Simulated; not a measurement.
Computed with an electronic-structure code (plane waves, PAW, 600 eV cutoff): PBEsol, scalar-relativistic, no spin polarisation, Γ-centred 8×8×8 mesh, 0.05 eV Gaussian smearing. The datasets are the program's generated set soft_2.

A crystal of composition XGa3, relaxed at this level of theory, gives this pattern between 10° and 80°.

Cu Kα1 powder pattern (kinematic, no thermal factors).
2θ (°) (relative intensity): 19.51 (31), 27.73 (27), 34.13 (100), 39.62 (50), 44.53 (16), 49.04 (13), 57.27 (34), 61.10 (8), 64.80 (6), 68.38 (40), 71.88 (12), 75.31 (4), 78.69 (7)

Problem. Which lattice and cell does the pattern come from?

Solution. Cubic, space group Pm-3m (No. 221), a = 4.546 Å, b = 4.546 Å, c = 4.546 Å, α = 90.00°, β = 90.00°, γ = 90.00°. The line positions fix the lattice at most, not the space group, and lines under 1 % of the strongest aren't listed; this is the group of the computed cell.

The calculation on XGa3, where X is one element, gave:

```
Band gap                                              : zero (metallic)
Density of states at the Fermi level                  : about 0.5 states/(eV·atom)
f electrons (orthogonalised atomic orbitals)          : X 0.46
Formation energy from the elements (0 K, uncorrected) : -0.34 eV/atom
Bulk modulus (Birch–Murnaghan)                        : 60 GPa
Pressure derivative B0′                               : 4.6
```

Sites: X on 1a, Ga on 3c.

Problem. Which element is X?
A. Fr
B. Th
C. Ra
D. Ac

Solution. D. X is Ac, so the compound is AcGa3.

The start was a prototype's sites filled with these elements, not a measured cell.

These numbers lack spin–orbit coupling.

Cost: 5 of the runs behind this (PBEsol single point; inputs of 4 atoms) needed 6 to 23 s of wall time each (median 6.5 s), on 4 threads (processor not recorded). The program was a development build.
